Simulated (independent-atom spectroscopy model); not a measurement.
X-ray reflectivity of In₂O₃ / ZnSe / Si

Simulated: specular X-ray reflectivity by Parratt recursion with Névot-Croce roughness and Henke factors; no beam divergence or background; θ is the grazing angle of incidence, not 2θ. Photon energy 8047.8 eV; layers from the top.

```csv
layer,density (g/cm³),thickness (nm),roughness of its top (nm)
In₂O₃,6.12,30.6,0.3
ZnSe,4.75,4.68,0.83
Si,2.33,substrate,0.46
```

(θ (°), log₁₀ R): (0.080, -0.02), (0.110, -0.02), (0.140, -0.03), (0.170, -0.04), (0.200, -0.05), (0.230, -0.07), (0.260, -0.09), (0.290, -0.12), (0.320, -0.20), (0.350, -0.54), (0.380, -0.83), (0.410, -1.12), (0.440, -1.40), (0.470, -1.45), (0.500, -1.67), (0.530, -1.78), (0.560, -1.92), (0.590, -2.11), (0.620, -2.07), (0.650, -2.13), (0.680, -2.46), (0.710, -2.55), (0.740, -2.33), (0.770, -2.43), (0.800, -2.89), (0.830, -2.89), (0.860, -2.59), (0.890, -2.68), (0.920, -3.17), (0.950, -3.21), (0.980, -2.87), (1.010, -2.92), (1.040, -3.35), (1.070, -3.48), (1.100, -3.15), (1.130, -3.16), (1.160, -3.50), (1.190, -3.67), (1.220, -3.42), (1.250, -3.42), (1.280, -3.68), (1.310, -3.79), (1.340, -3.63), (1.370, -3.66), (1.400, -3.88), (1.430, -3.93), (1.460, -3.79), (1.490, -3.85), (1.520, -4.09), (1.550, -4.10)

The reflectivity stays below one half from 0.35° on. Away from its ends the grid shows 8 minima deeper than 0.02 in log₁₀ R, and log₁₀ R is -4.1 at 1.55°.
